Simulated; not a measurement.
Consider a crystal of Co₂W₃ in space group P-6m2 (No. 187), with Co on 2i and 2i; W on 2h, 1c, 2h and 1f. The guess for Co₂W₃ is an ordering: Co/W share the In sites of a database cell of In (hcp type).

All numbers below come from DFT PBE, scalar-relativistic, plane waves, PAW. Cutoff 420 eV, Γ-centred mesh, Gaussian smearing, collinear spin.

Formation energies are uncorrected and refer to the elements' standard structures at the same level.

Q: Predict the relaxed structure.

A:

Space group P-6m2 (No. 187). a = 2.738 Å, b = 2.738 Å, c = 21.773 Å, α = 90.00°, β = 90.00°, γ = 120.00°
| atom | site | symmetry | x | y | z |
| --- | --- | --- | --- | --- | --- |
| Co | 2i | 3m. | 0.6667 | 0.3333 | 0.9035 |
| Co | 2i | 3m. | 0.6667 | 0.3333 | 0.2893 |
| W | 2h | 3m. | 0.3333 | 0.6667 | 0.8070 |
| W | 1c | -6m2 | 0.3333 | 0.6667 | 0.0000 |
| W | 2h | 3m. | 0.3333 | 0.6667 | 0.3855 |
| W | 1f | -6m2 | 0.6667 | 0.3333 | 0.5000 |

Another local minimum with the same sites may exist.

Q: Where does its energy lie, and is it a metal?

A: The energy over the elements is +0.28 eV/atom, the gap on the 18×18×2 mesh of the 10-atom cell is 0 eV (a metal) and the net moment per atom is 0.15 μB. The moment by site is Co 0.5 (×2), 0.4 (×2) μB. A positive value: parting into the elements would lower its energy.

The last run used collinear spin and Gaussian smearing of 0.10 eV. Spin–orbit coupling, which can matter for W, is left out. The magnetic state reached may not be the lowest. A structure relaxed within its symmetry needn't be a true minimum. Site moments count only spheres around the atoms; the net moment includes the space between them.

Wall-clock times with 10 atoms in the input, where recorded: PBE single point, 25 s; PBE cell relaxation (2 runs), 1.7 to 14 min each. They ran on 4 threads of Intel Xeon at 2.5 GHz (Skylake/Cascade Lake). Launch command: `dft run input.yaml --threads 4 --pin off --max-ram 8192MiB --backend cpu --events-out ev --progress --plain --runs-dir out`. Each time covers all that its run computed. The hosts were shared, and the program was a development build.
